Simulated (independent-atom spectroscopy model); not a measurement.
Angle-resolved photoemission from 0.56 nm BaTiO₃ on GaN

Model calculation of the angle-resolved photoelectron peak ratio of a uniform film on a substrate, with effective attenuation lengths from TPP-2M inelastic mean free paths (nominal band gaps) corrected for elastic scattering by the single-scattering albedo, Dirac-Hartree-Slater cross sections, magic-angle geometry in the dipole approximation. Angles are from the surface normal. Film BaTiO₃ (5.66 g/cm³) on GaN (6.15 g/cm³), photon energy 9251.7 eV, peaks Ba 2p3/2 (film) and Ga 2s (substrate).

Attenuation lengths: 5.35 nm for the film peak in the film, 9.79 nm for the substrate peak in the film and 9.61 nm in the substrate.

The ratio is R = R∞·[1 − exp(−d/(L_f cos θ))]/exp(−d/(L_s cos θ)), with L_f and L_s the first two lengths and R∞ = 1.637 the ratio of the bulk signals, which holds the third.

| emission angle (°) | film/substrate ratio |
| --- | --- |
| 0 | 0.172 |
| 10 | 0.175 |
| 20 | 0.183 |
| 30 | 0.199 |
| 40 | 0.225 |
| 45 | 0.244 |
| 50 | 0.269 |
| 55 | 0.302 |
